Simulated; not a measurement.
TePb$_{2}$S:
```yaml
crystal:
  lattice:
    - [4.38972, 0.00000, 0.00000]
    - [0.00000, 4.38972, 0.00000]
    - [0.00000, 0.00000, 6.21042]
  atoms:
    - { symbol: Te, position: [0.50000, 0.50000, 0.00000] }
    - { symbol: Pb, position: [0.00000, 0.00000, 0.00000] }
    - { symbol: Pb, position: [0.50000, 0.50000, 0.50000] }
    - { symbol: S, position: [0.00000, 0.00000, 0.50000] }
```

Plane-wave PAW PBEsol gives no gap without spin–orbit coupling.

Q: What happens when spin–orbit coupling is switched on?

A: A gap of about 0.11 eV opens (the smaller of those on the k-mesh and on the standard path; no search for the edges was made).

Space group P4/mmm. The first step of the workflow began from a Materials Project structure, measured or hypothetical; the Crystallography Open Database copy checked does not list it. With Te and S taken as one species the cell has the higher symmetry Fm-3m, so it may be an ordered model of a mixed-site phase. Whether it is the stable phase at ambient conditions was not checked. Symmetry was held in the PBEsol relaxation. At this level the phase is dynamically unstable (imaginary phonons).

Potentials: the later of the program's two PAW sets.
